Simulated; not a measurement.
**How far is this Cd₃SeS₂ from the hull?**

Method: DFT PBE, scalar-relativistic, plane waves, PAW. All cells share a 420 eV cutoff and Γ-centred k meshes spaced at most about 0.3 Å⁻¹ (2π included). No spin polarisation.

Energies over the elements count from the elements' standard structures at the same level, with no fitted energy shifts.

These are static total energies at zero pressure. The reference forms of S and Se are held partly by dispersion forces, which this level lacks.

The competitors are the elements and 6 reference phases of this chemical system (from databases or known types: Cd2S, Cd2SeS, CdS, CdS2, CdSe, CdSe2), relaxed at the same level; other known phases may be missing.

The candidate was reached from: Se and S ordered on wurtzite sites.

```
Cd Se S
1.0
     4.25752    0.00000    0.00000
    -2.12876    3.68712    0.00000
     0.00000    0.00000   20.81883
Cd Se S
6 2 4
Direct
  0.33333 0.66667 0.00167
  0.33333 0.66667 0.33942
  0.33333 0.66667 0.66344
  0.66667 0.33333 0.17762
  0.66667 0.33333 0.50142
  0.66667 0.33333 0.82547
  0.33333 0.66667 0.13034
  0.66667 0.33333 0.95451
  0.33333 0.66667 0.46303
  0.33333 0.66667 0.78708
  0.66667 0.33333 0.30095
  0.66667 0.33333 0.62504
```

Problem. Where does it stand against these competitors?

Solution. Not stable. Its formation energy is -0.643 eV/atom. The lowest competing mixture at this composition is this:

```csv
phase,space group,source,share of atoms,ΔE_f (eV/atom)
CdS,P6_3mc (No. 186),COD,0.6667,-0.660
CdSe,F-43m (No. 216),Materials Project,0.3333,-0.633
```

The mixture lies at -0.651 eV/atom, and the candidate lies 8 meV/atom above it (7 meV/atom from unrounded values). The candidate matches no cell in the subsets of the Crystallography Open Database and the Materials Project at hand. Such a margin is small enough for a metastable phase. Whether it is a true minimum wasn't tested by phonons.
